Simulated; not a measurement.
K$_{2}$LiCuF$_{6}$ in space group Fm-3m (No. 225; K on 8c, Li on 4b, Cu on 4a, F on 24e) under volume change, plane-wave PAW r²SCAN, atoms relaxed at each volume in a fixed cubic cell.

| V (Å³/atom) | E − E(relaxed) (meV/atom) | P (GPa) | gap on the k-mesh (eV) |
|---|---|---|---|
| 11.208 | 21.5 | 6.86 | 1.82 |
| 11.577 | 9.0 | 4.16 | 1.83 |
| 11.947 | 2.1 | 1.88 | 1.83 |
| 12.316 | 0.0 | 0.01 | 1.83 |
| 12.686 | ___ | ___ | ___ |
| 13.055 | ___ | ___ | ___ |
| 13.425 | 14.5 | -3.84 | 1.85 |

### Question
Some entries are withheld; supply them.

### Answer

- 12.686, E − E(relaxed) (meV/atom): 1.8
- 12.686, P (GPa): -1.52
- 12.686, gap on the k-mesh (eV): 1.84
- 13.055, E − E(relaxed) (meV/atom): 6.8
- 13.055, P (GPa): -2.80
- 13.055, gap on the k-mesh (eV): 1.84

### Question
What does a third-order Birch–Murnaghan fit give for V₀, B₀ and B′?

### Answer
V₀ = 12.32 Å³/atom, B₀ = 56.3 GPa, B′ = 5.3.

### Question
How does the gap respond to pressure near equilibrium?

### Answer
The gap narrows slightly under pressure: dE_g/dP = −(dE_g/d ln V)/B₀ ≈ -2.6 meV/GPa (for the gap sampled on this mesh).

The workflow started from a Materials Project entry (that database holds measured and hypothetical structures alike); the Crystallography Open Database copy checked does not list it. Its standing as an ambient phase is unchecked. Symmetry was held in the r²SCAN relaxation; its stability against distortions is not shown here. The final state is ferromagnetic, chosen from 3 collinear starts compared on coarse meshes (ties went to the first, and starts can fall back to one state), not a proven ground state. Other orbital occupations within this spin state were not tried. No Hubbard U is applied.

Potentials: the later of the program's two PAW sets.
